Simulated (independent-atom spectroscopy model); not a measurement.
In₂Ag₂GeS₆: ion backscattering

Material: In₂Ag₂GeS₆, density 4.393 g/cm³ (from a DFT-relaxed cell). Simulated ion backscattering from a thin film (Rutherford cross sections with L'Ecuyer screening, mean atomic weights, no energy loss or resonances); ideal resolution, and atoms about as light as the ion give no peak.

Conditions: 3 MeV ⁷Li ions, scattering angle 170°.

```
energy (keV)  assignment  relative intensity  kinematic factor  cross section (b/sr)
        1241           S                29.5            0.4135                 0.305
        2042          Ge                21.2            0.6807                  1.32
        2316          Ag                92.0            0.7722                  2.86
        2353          In               100.0            0.7844                  3.11
```
